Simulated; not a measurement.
Name crystals whose computed values (PBEsol in a plane-wave PAW code) fall in these windows: Θ_D (K) 480 to 680; highest Γ mode, no LO–TO term (cm⁻¹) 320 to 470; B₀ by P(V) fit (GPa) 260 to 300.



```tsv
crystal	Θ_D (K)	highest Γ mode, no LO–TO term (cm⁻¹)	B₀ by P(V) fit (GPa)
AlRu3N, anti-perovskite	571	400	280
```
Others may fit too.

Typed or built starts, not in the databases checked: AlRu3N, anti-perovskite. Began spin-polarised and lost the moments: AlRu3N, anti-perovskite. The cell was relaxed under the symmetry of its start. Scalar-relativistic: spin–orbit coupling is off unless named, which matters more the heavier the elements.

Potentials: the earlier of the program's two PAW sets. The files were generated under PBE; for other functionals the program regenerates the frozen cores, and for LDA and PBEsol the local potential too.
